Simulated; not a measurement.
TaAl (CsCl type), relaxed and computed with several functionals (plane waves, PAW).

```csv
functional,a (Å),ΔH_f (eV/atom),B₀ by P(V) fit (GPa)
PBEsol,…,…,…
r²SCAN,3.208,0.07,163
PBE,3.225,0.09,151
```

Task: Fill in the missing entries.

Result: 
- PBEsol, a (Å): 3.196
- PBEsol, ΔH_f (eV/atom): 0.10
- PBEsol, B₀ by P(V) fit (GPa): 161

Typed or built starts, not in the databases checked: TaAl, CsCl type. Unstable at this level: TaAl, CsCl type with PBEsol; TaAl, CsCl type with r²SCAN. All cells were relaxed under the symmetry of their starts (and spin orders); stability against distortions was not tested throughout. Rows with no word on spin ran without spin polarisation. Spin–orbit coupling is left out wherever it is not named.

Potentials: the earlier of the program's two PAW sets. The files were generated under PBE; for other functionals the program regenerates the frozen cores, and for LDA and PBEsol the local potential too.

The program is a plane-wave DFT code.

Formation energies count from the lowest solids of the elements computed at the same level, not from gases.
